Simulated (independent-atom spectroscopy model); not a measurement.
Simulated microprobe data: single-scattering Monte Carlo (8000 tracks, Dirac elastic cross sections, Joy-Luo stopping), k-ratios against notional pure-element standards, absorption on the way out, no fluorescence or Coster-Kronig feeding. H to Be give no line.

**Question.** At 20 keV and take-off angle 40° a compound of density 6.373 g/cm³ gives the k-ratios Ba Lα 0.214, Gd Lα 0.242, Cu Kα 0.113, Se Lα 0.196. It holds only these elements. What is its simplest formula?

**Answer.** The composition follows by iterating the matrix correction: BaGdCuSe₃, with mass fractions Ba 23.1 %, Gd 26.4 %, Cu 10.7 %, Se 39.8 %. The matrix corrections, mass fraction over k-ratio, are Ba 1.08, Gd 1.09, Cu 0.94, Se 2.03; the escaping fractions of the generated X-rays are Ba 0.86, Gd 0.90, Cu 0.93, Se 0.31.

Run: 0.93 s of CPU time on 1 thread of Intel(R) Xeon(R) Processor @ 2.60GHz (shared host), peak memory 0.87 GiB. The time includes the standards where they had not yet been cached.
